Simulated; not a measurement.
LiNbO3 in space group R-3c (No. 167; Li on 6a, Nb on 6b, O on 18e) under volume change, DFT-PBEsol with PAW potentials, shape and atoms relaxed at each volume.

```tsv
V (Å³/atom)	E − E(relaxed) (meV/atom)	P (GPa)	gap on the k-mesh (eV)
9.630	48.9	18.02	2.75
9.947	(withheld)	(withheld)	(withheld)
10.265	(withheld)	(withheld)	(withheld)
10.582	0.0	0.00	2.56
10.899	4.3	-4.19	2.46
11.217	16.0	-7.63	2.37
11.534	34.0	-10.49	2.27
```

Problem. Some entries are withheld; supply them.

Solution. 
- 9.947, E − E(relaxed) (meV/atom): 20.4
- 9.947, P (GPa): 10.96
- 9.947, gap on the k-mesh (eV): 2.70
- 10.265, E − E(relaxed) (meV/atom): 4.8
- 10.265, P (GPa): 4.99
- 10.265, gap on the k-mesh (eV): 2.66

Problem. What does a third-order Birch–Murnaghan fit give for V₀, B₀ and B′?

Solution. V₀ = 10.58 Å³/atom, B₀ = 151 GPa, B′ = 5.0.

The workflow started from a Materials Project entry (that database holds measured and hypothetical structures alike); the Crystallography Open Database files this formula in space group No. 167, but the cells were not matched. It is not the phase usual at ambient conditions (space group No. 161). Symmetry was held in the PBEsol relaxation; its stability against distortions is not shown here. The run is not spin-polarised. Spin–orbit coupling is left out wherever it is not named.

Potentials: the earlier of the program's two PAW sets. The files were generated under PBE; for other functionals the program regenerates the frozen cores, and for LDA and PBEsol the local potential too.
